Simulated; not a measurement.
LaAsO4:
```yaml
crystal:
  lattice:
    - [6.83864, 0.00000, 0.00000]
    - [0.00000, 7.29899, 0.00000]
    - [-5.00686, 0.00000, 6.87349]
  atoms:
    - { symbol: La, position: [0.18829, 0.65296, 0.28398] }
    - { symbol: La, position: [0.81171, 0.34704, 0.71602] }
    - { symbol: La, position: [0.81171, 0.15296, 0.21602] }
    - { symbol: La, position: [0.18829, 0.84704, 0.78398] }
    - { symbol: As, position: [0.69235, 0.66163, 0.30398] }
    - { symbol: As, position: [0.30765, 0.33837, 0.69602] }
    - { symbol: As, position: [0.30765, 0.16163, 0.19602] }
    - { symbol: As, position: [0.69235, 0.83837, 0.80398] }
    - { symbol: O, position: [0.65379, 0.60500, 0.47984] }
    - { symbol: O, position: [0.34621, 0.39500, 0.52016] }
    - { symbol: O, position: [0.34621, 0.10500, 0.02016] }
    - { symbol: O, position: [0.65379, 0.89500, 0.97984] }
    - { symbol: O, position: [0.89381, 0.84033, 0.39105] }
    - { symbol: O, position: [0.10619, 0.15967, 0.60895] }
    - { symbol: O, position: [0.10619, 0.34033, 0.10895] }
    - { symbol: O, position: [0.89381, 0.65967, 0.89105] }
    - { symbol: O, position: [0.39971, 0.78818, 0.61864] }
    - { symbol: O, position: [0.60029, 0.21182, 0.38136] }
    - { symbol: O, position: [0.60029, 0.28818, 0.88136] }
    - { symbol: O, position: [0.39971, 0.71182, 0.11864] }
    - { symbol: O, position: [0.82659, 0.00304, 0.75427] }
    - { symbol: O, position: [0.17341, 0.99696, 0.24573] }
    - { symbol: O, position: [0.17341, 0.50304, 0.74573] }
    - { symbol: O, position: [0.82659, 0.49696, 0.25427] }
```

Relaxed with PBE.

Which orbitals make up the states near the band edges in PBE (plane waves, PAW)?

Top 1 eV of the valence band: O 2p 94 %. Bottom 1 eV of the conduction band: La 4f 93 %. Projections are on Löwdin-orthogonalised atomic valence shells; empty p or d shells of many metals are not among them.

Tabulate the density of states.

States/eV per cell of 24 atoms, in 0.25 eV bins, energy from the valence-band maximum.

```
E (eV)   total   O 2p   La 4f  La 5d
------  ------  -----  ------  -----
-7.90     0.67   0.28    0.00   0.01
-7.65    14.44   5.81    0.05   0.48
-7.40    14.16   5.53    0.05   0.28
-7.15     2.73   1.04    0.01   0.03
-6.90     0.00   0.00    0.00   0.00
-6.65     0.00   0.00    0.00   0.00
-6.40     0.00   0.00    0.00   0.00
-6.15     0.00   0.00    0.00   0.00
-5.90     0.00   0.00    0.00   0.00
-5.65     0.00   0.00    0.00   0.00
-5.40     0.00   0.00    0.00   0.00
-5.15     0.00   0.00    0.00   0.00
-4.90     1.10   0.72    0.00   0.12
-4.65    11.81   7.72    0.04   1.05
-4.40    21.05  13.98    0.10   1.46
-4.15    24.68  16.60    0.19   1.18
-3.90    18.45  12.52    0.15   0.58
-3.65    13.89   9.54    0.08   0.38
-3.40     4.99   3.45    0.03   0.14
-3.15     0.02   0.02    0.00   0.00
-2.90     0.00   0.00    0.00   0.00
-2.65     0.00   0.00    0.00   0.00
-2.40    13.25  11.03    0.07   1.13
-2.15    26.16  22.02    0.18   2.47
-1.90    23.50  20.26    0.18   1.70
-1.65    20.32  17.87    0.20   1.22
-1.40    29.96  26.82    0.38   1.44
-1.15    26.21  23.72    0.37   1.05
-0.90    29.89  27.41    0.44   1.02
-0.65    36.77  34.32    0.59   0.86
-0.40    28.21  26.70    0.35   0.47
-0.15    21.61  20.78    0.18   0.26
0.10      0.10   0.10    0.00   0.00
0.35      0.00   0.00    0.00   0.00
0.60      0.00   0.00    0.00   0.00
0.85      0.00   0.00    0.00   0.00
1.10      0.00   0.00    0.00   0.00
1.35      0.00   0.00    0.00   0.00
1.60      0.00   0.00    0.00   0.00
1.85      0.00   0.00    0.00   0.00
2.10      0.00   0.00    0.00   0.00
2.35      0.00   0.00    0.00   0.00
2.60      0.00   0.00    0.00   0.00
2.85      0.00   0.00    0.00   0.00
3.10      0.00   0.00    0.00   0.00
3.35      0.00   0.00    0.00   0.00
3.60      0.00   0.00    0.00   0.00
3.85      0.00   0.00    0.00   0.00
4.10      0.01   0.00    0.00   0.00
4.35      0.58   0.13    0.10   0.01
4.60     18.70   1.41   13.88   0.73
4.85    141.63   2.06  134.57   2.12
5.10     66.10   1.78   61.79   1.11
5.35     11.33   2.72    3.13   1.78
5.60     16.03   4.56    2.81   2.92
5.85      1.62   0.50    0.22   0.28
6.10      3.06   0.22    0.08   2.21
6.35     13.67   1.00    0.35  10.06
6.60     21.02   1.83    0.48  15.18
```

Space group P2_1/c. The first step of the workflow began from a Materials Project structure, measured or hypothetical; the Crystallography Open Database copy checked does not list it. Whether it is the stable phase at ambient conditions was not checked. The PBE relaxation kept the symmetry of its start; its stability against distortions is not shown here. Spin–orbit coupling is left out wherever it is not named.

Potentials: the later of the program's two PAW sets.
